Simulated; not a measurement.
## MoS2 (3R-MoS2 type, space group R3m), map of one atom of the cell

MoS₂ (3R-MoS2 type, space group R3m)

```xyz
3
Lattice="1.5578 0.8994 5.7855 -1.5578 0.8994 5.7855 0.0000 -1.7988 5.7855" Properties=species:S:1:pos:R:3 pbc="T T T"
Mo     0.0000     0.0000     0.0007
S      0.0000     0.0000    13.1296
S      0.0000     0.0000    10.0110
```

In this cell atom 3 (S, nearest neighbour Mo at 2.381 Å; its periodic images, 3.1 Å or more away, move with it) is moved by u·(1.000, 0.000, 0.000) + v·(0.000, 0.000, 1.000); the rest is frozen.

Computed with PBEsol-D3(BJ) (plane waves to 420 eV, PAW, scalar-relativistic). k mesh 10×10×10 (Γ-centred), Fermi-Dirac smearing 0.05 eV. E stands for the smeared free energy. Stress and pressure are positive under compression. Points where atoms come too close for the PAW data are left out (x in tables, blank in figures). As the smearing reaches across the gap at some points, energies and forces of such displacements shift with the k mesh and the smearing. MoS2 is run without spin polarisation. MoS2 was relaxed with its symmetry unable to fall. This is one of several known forms of MoS2; the measured ambient cells at hand have space group No. 194. The zero of ΔE is the undisplaced structure. Axes are in Å.

ΔE (eV/cell), with u across and v down:

```csv
v \ u,-0.600,-0.300,0.000,0.300,0.600
-0.600,2.250,2.008,1.912,2.008,2.250
-0.300,1.463,0.862,0.635,0.862,1.463
0.000,1.746,0.467,0.000,0.467,1.746
0.300,x,1.906,0.996,1.906,x
0.600,x,x,4.059,x,x
```

P (GPa), with u across and v down:

| v \ u | -0.600 | -0.300 | 0.000 | 0.300 | 0.600 |
|---|---|---|---|---|---|
| -0.600 | -12.2 | -14.5 | -15.3 | -14.5 | -12.2 |
| -0.300 | -5.0 | -9.7 | -11.4 | -9.7 | -5.0 |
| 0.000 | 12.2 | 3.2 | 0.0 | 3.2 | 12.2 |
| 0.300 | x | 27.9 | 22.1 | 27.9 | x |
| 0.600 | x | x | 54.0 | x | x |

Read from the data:

| Quantity | Result |
|---|---|
| Lowest place on the grid | u = 0.000 Å, v = 0.000 Å (0 meV/cell) |

(A displaced cell: forces are minus the slopes of the energy, force constants its curvatures, and phonons follow from these.)
